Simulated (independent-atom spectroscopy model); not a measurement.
Cs₂CdCl₄: X-ray fluorescence

Material: Cs₂CdCl₄, density 3.698 g/cm³ (from a cell in the Crystallography Open Database). Calculated with the Sherman equation for a thick sample under monochromatic light: primary fluorescence only, ideal detector. Only a fixed set of main lines is modelled (Kα, Kβ; from Sc Lℓ, Lη, Lα, Lβ1-4,6,15, Lγ1-3; from Gd Mα and Mβ, which are rough), and Siegbahn partners within 80 eV are merged at their weighted mean. Lines under 1 keV or 0.3 % are left out.

Conditions: 59.54 keV photons, incidence 45°, take-off 45° from the surface.

| energy (keV) | assignment | relative intensity | depth (μm) |
| --- | --- | --- | --- |
| 4.285 | Cs Lα1,2 | 0.34 | 3.3 |
| 22.984 | Cd Kα2 | 14.5 | 96 |
| 23.174 | Cd Kα1 | 27.8 | 98 |
| 26.083 | Cd Kβ1,3 | 9.5 | 120 |
| 26.644 | Cd Kβ2 | 1.7 | 130 |
| 30.625 | Cs Kα2 | 53.0 | 100 |
| 30.973 | Cs Kα1 | 100.0 | 100 |
| 34.964 | Cs Kβ1,3 | 36.0 | 130 |
| 35.819 | Cs Kβ2 | 7.8 | 130 |

The depth is the 1/e sampling depth of each line in this geometry.

No peak is listed for Cl: its lines are not excited, lie outside the range or fall under the cut.
